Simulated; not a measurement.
The relaxed structure here is a generated cell of BiB: the first start was made by placing the elements on the sites of a structure type, and the end was not matched to a known phase here, so it may be hypothetical.

The end point of a relaxation of BiB. Level of theory: r2SCAN (plane waves to 500 eV, PAW, scalar-relativistic).

```
CELL_PARAMETERS angstrom
      3.77088     0.00000     0.00000
     -1.88544     3.26568     0.00000
      0.00000     0.00000    13.57915
ATOMIC_POSITIONS crystal
  B  0.33333 0.66667 0.19069
  B  0.66667 0.33333 0.69069
  B  0.66667 0.33333 0.80931
  B  0.33333 0.66667 0.30931
  Bi 0.33333 0.66667 0.61094
  Bi 0.66667 0.33333 0.11094
  Bi 0.66667 0.33333 0.38906
  Bi 0.33333 0.66667 0.88906
```

Q: Find the space group and the Wyckoff positions (tolerance 0.01 Å).

A: Space group P6₃/mmc (No. 194); a = b = 3.771 Å, c = 13.579 Å, α = β = 90.00°, γ = 120.00°

| atom | site | symmetry | x | y | z |
|---|---|---|---|---|---|
| B | 4f | 3m. | 0.3333 | 0.6667 | 0.1907 |
| Bi | 4f | 3m. | 0.6667 | 0.3333 | 0.1109 |

Q: Give the shortest distances between elements (the closest pairs, up to four, under 3.6 Å).

A: B–B 1.61 Å; B–Bi 2.43 Å.

| Item | Result |
|---|---|
| Volume per atom | 20.90 Å³ |
| Band gap | no gap (metallic) |
| Density of states at the Fermi level | about 0.36 states/eV/atom (0.05 eV Fermi–Dirac broadening, 14×14×4 k-mesh) |

The run was done without spin polarisation.

This end point is not the lowest structure: a shaken copy of it relaxes with r2SCAN to a different structure of the same space group, P6₃/mmc (No. 194), with Bi on 4e instead of 4f sites, 0.05 eV/atom lower.
